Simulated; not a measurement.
# Si started on a Li site in rocksalt LiF, 64 atoms, charge +1

Level of theory: DFT, PBEsol, PAW, plane waves.

Command:

```sh
dft run in.yaml --threads 2 --pin off --max-ram 30400MiB --runs-dir r --events-out ev --progress --plain --backend cuda --devices 0, --max-vram 18GiB
```

The input less its lattice and atoms:

```yaml
crystal:
  symmetry: { detect: false }
kpoints:
  mp_grid: { grid: [1, 1, 1], shift: [0.25, 0.25, 0.25] }
hamiltonian:
  xc: pbesol
total_charge: 1
scf:
  occupations: { method: fermi_dirac, width: 0.01 }
relax:
  f_tol: 0.03
  max_steps: 80
  escape_saddle: false
  adjacent_minimum: "off"
output:
  forces: true
  eigenvalues: true
  populations: true
  charged_corrections: { epsilon: 9 }
```

Start:

```
F Li Si
1.0
     8.01519    0.00000    0.00000
     0.00000    8.01519    0.00000
     0.00000    0.00000    8.01519
F Li Si
32 31 1
Direct
  0.24485 0.99975 0.00323
  0.24764 0.99881 0.50103
  0.24779 0.50141 0.00044
  0.24806 0.50053 0.50007
  0.74992 0.00483 0.00121
  0.74652 0.99592 0.49833
  0.75435 0.50416 0.00189
  0.74907 0.49713 0.50427
  0.00781 0.25126 0.99562
  0.00237 0.24802 0.50167
  0.00052 0.75085 0.00313
  0.00105 0.74961 0.49830
  0.50160 0.24696 0.99697
  0.50261 0.25118 0.50597
  0.50029 0.74670 0.99985
  0.49717 0.75284 0.50099
  0.00032 0.00306 0.24468
  0.99915 0.00064 0.75295
  0.99920 0.49921 0.24508
  0.99895 0.49959 0.74745
  0.50372 0.99994 0.25032
  0.49900 0.99629 0.74909
  0.49736 0.49620 0.25047
  0.50179 0.50129 0.74726
  0.25228 0.24875 0.24886
  0.24998 0.25076 0.74779
  0.24973 0.74699 0.24891
  0.24975 0.74743 0.74805
  0.75058 0.24814 0.24850
  0.75017 0.24560 0.75128
  0.74873 0.75130 0.25068
  0.74753 0.75144 0.74982
  0.00001 0.00098 0.00397
  0.00335 0.00347 0.50333
  0.00316 0.49874 0.00435
  0.00223 0.49851 0.50233
  0.49634 0.99785 0.99687
  0.49855 0.99931 0.50437
  0.49546 0.50456 0.99901
  0.25252 0.24698 0.00151
  0.25019 0.24936 0.50143
  0.25030 0.74650 0.99920
  0.25529 0.74953 0.49875
  0.74616 0.25101 0.00458
  0.74548 0.24771 0.49583
  0.75105 0.75072 0.99774
  0.74584 0.75299 0.49764
  0.25114 0.99953 0.25021
  0.25183 0.99649 0.75294
  0.24527 0.50110 0.24869
  0.25093 0.49698 0.74934
  0.74867 0.99784 0.25205
  0.75128 0.00373 0.75194
  0.74996 0.49913 0.25252
  0.75313 0.49818 0.75444
  0.00228 0.24470 0.25318
  0.00126 0.24880 0.75014
  0.00247 0.74938 0.25300
  0.99999 0.74863 0.75060
  0.49980 0.25068 0.25196
  0.49965 0.25229 0.75264
  0.50231 0.75718 0.24901
  0.49947 0.74859 0.74651
  0.49958 0.50030 0.50216
```

Steps:

```csv
step,energy less the first (eV),largest force component (eV/Å)
start,0.000,1.354
1,-0.659,0.740
2,-1.109,0.094
3,-1.123,0.093
4,-1.140,0.261
5,-1.163,0.045
6,-1.163,0.045
7,-1.163,0.009
```

A structure on the way, about -1.14 eV from the start:

```xyz
64
Lattice="8.0152 0.0000 0.0000 0.0000 8.0152 0.0000 0.0000 0.0000 8.0152" Properties=species:S:1:pos:R:3 pbc="T T T"
F     2.0070    8.0044    0.0125
F     1.9927    0.0269    4.0163
F     1.9932    4.0015    7.9855
F     1.8194    3.9371    4.0845
F     6.0182    8.0030    0.0111
F     6.0351    0.0285    4.0163
F     6.0321    4.0025    7.9795
F     5.9882    3.9449    4.0769
F     0.0036    1.9940    0.0142
F     7.9941    1.9777    4.0158
F     0.0037    6.0027    0.0115
F     7.9954    6.0136    4.0165
F     4.0120    1.9777    7.9785
F     4.0470    2.0724    4.0756
F     4.0128    6.0166    7.9882
F     4.0496    6.2412    4.0791
F     0.0073    8.0013    2.0152
F     0.0048    8.0022    6.0213
F     7.9975    4.0022    2.0024
F     7.9916    4.0047    6.0376
F     4.0112    0.0252    1.9980
F     4.0121    0.0329    6.0406
F     4.0469    3.9376    1.7537
F     4.0387    3.9602    5.9275
F     2.0203    2.0135    2.0234
F     2.0029    1.9950    6.0219
F     2.0305    5.9813    2.0390
F     2.0151    5.9927    6.0061
F     6.0063    2.0058    2.0127
F     6.0259    1.9874    6.0314
F     5.9992    5.9869    2.0290
F     6.0158    6.0022    6.0154
Li    0.0089    8.0000    0.0171
Li    0.0099    8.0000    4.0104
Li    0.0105    4.0058    0.0202
Li    7.9811    4.0106    3.9986
Li    4.0074    7.9985    0.0175
Li    4.0016    0.0483    3.9972
Li    4.0008    4.0172    7.9586
Li    1.9862    1.9824    0.0013
Li    1.8543    1.9490    4.0234
Li    1.9974    6.0155    0.0041
Li    1.9712    6.0710    4.0199
Li    6.0391    1.9740    0.0010
Li    6.1406    1.8907    4.0224
Li    6.0264    6.0225    0.0037
Li    6.0473    6.1482    4.0194
Li    1.9994    8.0136    2.0014
Li    1.9858    8.0130    6.0338
Li    1.9758    3.9952    1.9443
Li    1.8508    3.9978    6.0676
Li    6.0246    8.0142    1.9946
Li    6.0384    8.0139    6.0416
Li    6.0446    3.9948    1.8647
Li    6.1438    3.9965    6.1222
Li    8.0150    1.9859    1.9948
Li    0.0000    1.9715    6.0444
Li    0.0018    6.0111    2.0020
Li    0.0017    6.0254    6.0328
Li    4.0151    1.9669    1.8424
Li    4.0139    1.8741    6.1336
Li    4.0137    6.0434    1.9694
Li    4.0126    6.1708    6.0542
Si    4.0444    3.9602    4.0560
```

End:

```
F Li Si
1.0
     8.01519    0.00000    0.00000
     0.00000    8.01519    0.00000
     0.00000    0.00000    8.01519
F Li Si
32 31 1
Direct
  0.25073 0.99862 0.00151
  0.24953 0.00398 0.50095
  0.24952 0.49915 0.99607
  0.21983 0.49173 0.50852
  0.75091 0.99843 0.00165
  0.75279 0.00402 0.50083
  0.75282 0.49924 0.99597
  0.74285 0.49018 0.50997
  0.00125 0.24879 0.00165
  0.99581 0.24695 0.50083
  0.00107 0.74894 0.00148
  0.99588 0.75014 0.50094
  0.50044 0.24687 0.99598
  0.50934 0.25723 0.50998
  0.50054 0.75018 0.99604
  0.50780 0.78048 0.50845
  0.00109 0.99862 0.25117
  0.00123 0.99845 0.75129
  0.99593 0.49914 0.24995
  0.99580 0.49924 0.75315
  0.50057 0.00397 0.24992
  0.50045 0.00403 0.75320
  0.50783 0.49176 0.21928
  0.50923 0.49027 0.74262
  0.25256 0.25151 0.25291
  0.25100 0.24995 0.75014
  0.25352 0.74626 0.25387
  0.25246 0.74723 0.74864
  0.74970 0.25004 0.25142
  0.75189 0.24781 0.75228
  0.74819 0.74711 0.25293
  0.74970 0.74868 0.75005
  0.00183 0.99784 0.00226
  0.00189 0.99781 0.50017
  0.00192 0.49992 0.00228
  0.99334 0.50129 0.49876
  0.49979 0.99780 0.00228
  0.49845 0.00671 0.49874
  0.49841 0.50135 0.99318
  0.24793 0.24790 0.00033
  0.23074 0.24568 0.50120
  0.24973 0.75000 0.00044
  0.24603 0.75398 0.50121
  0.75380 0.24590 0.00026
  0.76500 0.23486 0.50131
  0.75177 0.75175 0.00030
  0.75394 0.76899 0.50121
  0.24976 0.99963 0.25012
  0.24792 0.99975 0.75219
  0.24615 0.49891 0.24607
  0.23070 0.49888 0.75439
  0.75176 0.99977 0.24833
  0.75379 0.99981 0.75419
  0.75389 0.49889 0.23102
  0.76506 0.49879 0.76519
  0.99999 0.24795 0.24833
  0.99994 0.24591 0.75419
  0.00011 0.74993 0.25016
  0.99998 0.75176 0.75215
  0.50080 0.24588 0.23091
  0.50092 0.23472 0.76529
  0.50079 0.75369 0.24625
  0.50081 0.76914 0.75425
  0.50558 0.49416 0.50584
```

The calculation finished and met its thresholds.

Time: 62 s of wall time on one NVIDIA H100 with 2 processor threads, on a host shared with other runs; peak host memory 1.2 GiB.

How much energy did the relaxation gain, and which atom moved most?

1.16 eV in 7 steps, from a start with small random displacements; atom 23 (F) moved 0.27 Å, the median atom 0.05 Å (drift of the whole cell removed).

The one k point has no symmetry partners, which can distort the end along one axis.
